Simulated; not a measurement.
SrBiClO₂ in space group Cmcm (No. 63; Sr on 4c, Bi on 4c, Cl on 4c, O on 8e) at seven volumes, PBEsol in a plane-wave PAW code, shape and atoms relaxed at each. One row is withheld.

```csv
V (Å³/atom),P (GPa),gap on the k-mesh (eV)
17.785,?,?
18.371,3.10,3.39
18.957,1.39,3.35
19.544,0.00,3.33
20.130,-1.11,3.32
20.716,-2.02,3.32
21.303,-2.71,3.29
```

Task: Fit the shown pressures and predict the withheld one.

Result: P = (3/2)B₀(x^(7/2) − x^(5/2))[1 + (3/4)(B′ − 4)(x − 1)] with x = (V₀/V)^(2/3). Least squares on the six rows gives V₀ = 19.544 Å³/atom, B₀ = 41.4 GPa, B′ = 6.25. At V = 17.785, x = 1.0649 and P = 5.23 GPa. The run itself gave 5.24 GPa.

Task: Do the same for the gap.

Result: A parabola in y = ln(V/V₀) gives E_g = 3.34 + (-0.6)y + (2)y² eV; at y = -0.0943 that is 3.42 eV. The run gave 3.44 eV.

The first step of the workflow began from a Materials Project structure, measured or hypothetical; the Crystallography Open Database copy checked does not list it. Whether it is the stable phase at ambient conditions was not checked. The cell was relaxed with PBEsol under the symmetry of its start; whether a distortion lowers the energy is not shown. Scalar-relativistic: spin–orbit coupling is off unless named, which matters more the heavier the elements.

Potentials: the later of the program's two PAW sets.
